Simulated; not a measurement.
According to plane-wave PAW LDA, F in the monoclinic phase (C2/c; F on 8f) relaxes to a = 4.904 Å, b = 3.055 Å, c = 6.112 Å, β = 90.6°.

It is gapped at this level: 2.64 eV (smallest direct gap 2.64 eV).

Symmetry was held in the LDA relaxation. The substance is a gas or liquid at ambient conditions; this is its low-temperature solid. A crystal of weakly bound molecules computed without a dispersion correction: the cell and the soft elastic constants depend strongly on that.

Potentials: the later of the program's two PAW sets.
